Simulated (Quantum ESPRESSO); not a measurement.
```xyz
4
Lattice="3.6889 0.0000 0.0000 0.0000 3.6889 0.0000 0.0000 0.0000 6.2236" Properties=species:S:1:pos:R:3 pbc="T T T"
Tl     0.0000     1.8445     4.6314
Tl     1.8445     0.0000     1.5922
F      1.8445     0.0000     5.3786
F      0.0000     1.8445     0.8450
```
The cell comes from the Materials Project (a computed structure). It is TlF in P4/nmm; whether this form has been observed was not checked. Stability against distortions was not tested. Forces on the atoms reach 0.12 eV/Å at this level.

With PBE (a modified build of Quantum ESPRESSO; gradients by PAW reconstruction on its ground state; JTH PAW datasets, 22.5 Ha):

| quantity | PBE |
|---|---|
| Vzz Tl (a.u.) | -1.289 |

Cores are frozen. Against all-electron runs on small test molecules, this scheme's |Vzz| missed by −6 to +4 % (−29 % in KF) on F. Tl had no test against all-electron runs. Spin–orbit coupling is left out, a limit on Tl. Static lattice: thermal averaging is not included.

Question: What does the LDA, on its own JTH datasets and the same geometry, give?

Answer: 
| quantity | LDA | LDA − PBE |
|---|---|---|
| Vzz Tl (a.u.) | -1.274 | +0.016 |

As single numbers, gradients under 0.02 a.u. lie near what cutoff and mesh leave (some 0.003 a.u. in our sweeps).
